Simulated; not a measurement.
Values for one crystal, relaxed and computed with PBE (plane waves, PAW); other levels are named.

```yaml
volume_per_atom: 14.74 Å³
electronic_character: metallic (no gap)
Pressure derivative B′: 3.9
Density of states at the Fermi level: 0.60 states/eV per atom (mean over ±0.08 eV)
Formation energy from the elements (no fitted shifts): -0.39 eV/atom
Bulk modulus (Birch–Murnaghan fit): 160 GPa
```

### Question
Pick the material that matches.
A) BiB, NiAs type
B) SiC, rock salt
C) ZrB, rock salt
D) SnGe, rock salt

### Answer
C, ZrB, rock salt

Space group Fm-3m (rock salt). The workflow started from an entry of the Crystallography Open Database (COD). Its standing as an ambient phase is unchecked. The PBE relaxation kept the symmetry of its start; whether a distortion lowers the energy is not shown. No spin polarisation was allowed. The volume moved by 17 % from the start of the relaxation. The references are the lowest solids computed at this level, not always the standard phases. Spin–orbit coupling is left out wherever it is not named.

Potentials: the later of the program's two PAW sets.
